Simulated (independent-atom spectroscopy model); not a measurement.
# Ion backscattering of Ni₃Ge

Material: Ni₃Ge, density 9.384 g/cm³ (from a DFT-relaxed cell). Calculated for a thin film: kinematic factor at the mean atomic weight, Rutherford cross section in the laboratory frame with L'Ecuyer screening, area = atoms × cross section. Energy loss, isotope splitting and nuclear resonances are left out, resolution is ideal, and atoms about as light as the ion give no peak.

Input settings:

```yaml
task: "rbs"
elements: ["Ni", "Ge"]
counts: [3, 1]
density: 9.384   # g/cm^3
ion: "Li"
ion_energy: 2.0   # MeV
scattering_angle: 165   # deg
```

Conditions: 2 MeV ⁷Li ions, scattering angle 165°.

| energy (keV) | assignment | relative intensity | kinematic factor | cross section (b/sr) |
| --- | --- | --- | --- | --- |
| 1247 | Ni | 100.0 | 0.6236 | 2.28 |
| 1366 | Ge | 43.9 | 0.6832 | 3.01 |
